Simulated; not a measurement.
AlN:
```xyz
2
Lattice="0.0000 2.0349 2.0349 2.0349 0.0000 2.0349 2.0349 2.0349 0.0000" Properties=species:S:1:pos:R:3 pbc="T T T"
Al     0.0000     0.0000     0.0000
N      2.0349     2.0349     2.0349
```

Relaxed with PBE. Special points in fractions of this cell's reciprocal vectors: Γ (0.000, 0.000, 0.000); X (0.500, 0.000, 0.500); U (0.625, 0.250, 0.625); K (0.375, 0.375, 0.750); L (0.500, 0.500, 0.500); W (0.500, 0.250, 0.750).

Task: List the band energies nearest the valence-band maximum at these points for DFT-PBE with PAW potentials.

Result: In eV from the valence-band maximum; about four levels below and three above (degenerate sets whole), none deeper than 8.9 eV; … stands for higher levels left out; points with the same levels are listed once.

```csv
k,below,above
Γ,0.00 0.00 0.00,5.39 …
X,-7.24 -2.74 -2.74,4.44 5.31 13.83
U,-6.39 -5.36 -2.25,5.74 9.13 12.61
L,-8.17 -1.05 -1.05,6.02 10.87 10.87
W,-5.59 -5.59 -3.85,7.91 10.60 10.60
```

Space group Fm-3m (rock salt). This is a known high-pressure phase of the composition, computed here at zero pressure and temperature. The cell was relaxed with PBE under the symmetry of its start; whether a distortion lowers the energy is not shown.

Potentials: the earlier of the program's two PAW sets.
